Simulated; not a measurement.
PaSb (zincblende structure)

The computed numbers are results of PBE, scalar-relativistic (collinear spin) in a plane-wave PAW code at 420 eV, 10×10×10 k-mesh, Gaussian smearing of 0.05 eV. The datasets are the program's generated set soft_2.

```cif
data_structure
_symmetry_space_group_name_H-M 'P 1'
_symmetry_Int_Tables_number 1
_cell_length_a 4.9601
_cell_length_b 4.9601
_cell_length_c 4.9601
_cell_angle_alpha 60.000
_cell_angle_beta 60.000
_cell_angle_gamma 60.000
_cell_volume 86.29
loop_
_atom_site_label
_atom_site_type_symbol
_atom_site_fract_x
_atom_site_fract_y
_atom_site_fract_z
_atom_site_occupancy
Pa1 Pa 0.00000 0.00000 0.00000 1
Sb1 Sb 0.25000 0.25000 0.25000 1
```

This is a trial structure: such lanthanide and actinide compounds mostly take the rock-salt structure.

Magnetic state: ferromagnetic, site spin moments Pa 1.39 μB.

Path: Γ–X–U | K–Γ–L–W–X, with Γ = (0.000, 0.000, 0.000), X = (-0.500, -0.500, 0.000), U = (-0.375, -0.375, 0.250), K = (-0.375, 0.000, 0.375), L = (0.000, 0.000, 0.500), W = (-0.500, -0.250, 0.250) in reciprocal vectors of the calculation's cell.

Problem. Is it a metal or an insulator, and if it has a gap, where are the band edges on this path?

Solution. A metal: bands cross the Fermi level.

Bands as a text map, energy in eV from the Fermi level (dashes), each leg drawn with the same width, + spin up, o spin down, # both:
```
  4.86 |  +o +            o  +   +  o      o            
  4.57 |    o            o+o+     o +o    o+            
  4.29 |   +              + o     +      oooooooo       
  4.00 |    #           o+o#        o#oooo#o     oo     
  3.71 |   o#         oooo  +      o  ++++++#+++++ o    
  3.43 |     o      oooo+ ++o      o ++++++  o    + o   
  3.14 |  o++ o  ooo  ++   o o    o++      +  ooooo#oo  
  2.86 |oo   + oo   ++++++    oooo +o       +       +ooo
  2.57 |     o+   +++     o++                ++++++  +  
  2.29 |  +   o###      oo        + +o             ++###
  2.00 | +  o#ooo oooooo +#  +   +    ooooooooooooooo oo
  1.71 |+  o ++++##   oo#o o  +++    #   ooo##########++
  1.43 |ooo++ +    +####oo +ooooooooo +++++#ooooooo     
  1.14 | o#oooo######o###o#o##      +++++#o#############
  0.86 |##ooooooooooooooo##o########oooooo#ooooooooooooo
  0.57 |++#++#################++++######################
  0.29 |oo+##+###########+++++oooo++++++++++############
  0.00 |+++++#++++++++++++++++++++++++++++++++++++++++++
 -0.29 |    ++++++++++    +          ++++++       ++++++
 -0.57 |  ++++++++++++++++ ++     +++      +++++++++++++
 -0.86 |++                   +++++                      
 -1.14 |                                                
 -1.43 |      oooooo                         ooooooooooo
 -1.71 |     o++++####ooo                   o+++++++#+++
 -2.00 |    o+      +###+oo              oo#+     o#+   
 -2.29 |  oo+         ++###oo     oooo#####o     o+     
 -2.57 |oo++             ++++#oooo++++   +++##oo#+      
 -2.86 |++o              oooo+++++oooooooooooo##o       
        Γ      X      UK       Γ       L       W       X
```

These numbers lack spin–orbit coupling. The run wasn't fully tested for a lower electronic state. Site moments are of spin, integrated over atomic spheres.

Timing: the run behind this (2 atoms in its input, 3 SCF iterations) needed 59 s (wall time) on 2 threads (processor not recorded). The program was a development build.
